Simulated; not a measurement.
BN in space group R3m (No. 160; B on 3a, N on 3a) at seven volumes, plane-wave PAW r²SCAN, shape and atoms relaxed at each. One row is withheld.

```json
[
 {"V (Å³/atom)": "8.453", "P (GPa)": "3.36"},
 {"V (Å³/atom)": "8.731", "P (GPa)": "1.85"},
 {"V (Å³/atom)": "9.010", "P (GPa)": "?"},
 {"V (Å³/atom)": "9.289", "P (GPa)": "-0.01"},
 {"V (Å³/atom)": "9.567", "P (GPa)": "-0.47"},
 {"V (Å³/atom)": "9.846", "P (GPa)": "-0.74"},
 {"V (Å³/atom)": "10.125", "P (GPa)": "-0.96"}
]
```

Q: Fit the shown pressures and predict the withheld one.

A: P = (3/2)B₀(x^(7/2) − x^(5/2))[1 + (3/4)(B′ − 4)(x − 1)] with x = (V₀/V)^(2/3). Least squares on the six rows gives V₀ = 9.296 Å³/atom, B₀ = 20.3 GPa, B′ = 12.81. At V = 9.010, x = 1.0211 and P = 0.77 GPa. The run itself gave 0.76 GPa.

The cell was started from a structure type filled with these elements and relaxed into flat BN layers in three-layer stacking, the structure of rhombohedral BN, a known layered polytype. The volume changes almost wholly through the layer spacing, hence the low B₀ and high B′. No dispersion correction was added to r²SCAN, and the weak binding between layers depends on that choice. It is not the phase usual at ambient conditions (hexagonal BN, space group No. 194). The cell was relaxed with r²SCAN under the symmetry of its start; its stability against distortions is not shown here. The volume moved by 69 % from the start of the relaxation.

Potentials: the later of the program's two PAW sets.
